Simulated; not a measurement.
HgO (space group Pnma)

```
CELL_PARAMETERS angstrom
      6.61388     0.00000     0.00000
      0.00000     5.55467     0.00000
      0.00000     0.00000     3.58052
ATOMIC_POSITIONS crystal
  Hg 0.61494 0.75000 0.74702
  Hg 0.38506 0.25000 0.25298
  Hg 0.88506 0.25000 0.24702
  Hg 0.11494 0.75000 0.75298
  O  0.86338 0.75000 0.07696
  O  0.13662 0.25000 0.92304
  O  0.63662 0.25000 0.57696
  O  0.36338 0.75000 0.42304
```

E(V) scan at fixed shape, V₀ the volume above. The atoms relax within the cell's symmetry.

Level of theory: PBEsol (plane waves to 420 eV, PAW, scalar-relativistic). k mesh 5×6×9 (Γ-centred), Fermi-Dirac smearing 0.05 eV. Energies are smeared free energies. Compression counts positive. With the shape held, the modulus is that of even scaling; a crystal free to change shape is softer. HgO was relaxed with its symmetry unable to fall. Spin-orbit coupling is left out, though Hg is heavy. The zero of ΔE is the relaxed starting cell.

```
V (Å³/cell)  ΔE (meV/atom)  P (GPa)
-----------  -------------  -------
123.65                 9.3     3.28
125.23                 5.7     2.48
126.81                 3.1     1.77
128.38                 1.3     1.10
129.96                 0.3     0.52
131.54                 0.0     0.00
133.12                 0.3    -0.47
134.70                 1.2    -0.93
136.28                 2.6    -1.34
137.85                 4.5    -1.70
139.43                 6.8    -2.05
```

Summary:

The pressure at the smallest volume is 3.28 GPa. The energy cost of the largest compression is 9.3 meV/atom and the energy cost of the largest expansion is 6.8 meV/atom. The bulk modulus at fixed cell shape B₀ (third-order Birch-Murnaghan fit) comes out as 42.8 GPa, the pressure derivative B₀′ (fit) is 6.7 and the equilibrium volume of the fit is 16.44 Å³/atom. The pressure for 5 % compression (fit) is 2.6 GPa.

(A scan under strain: stresses follow from slopes of the energy per volume, elastic moduli from its curvatures.)
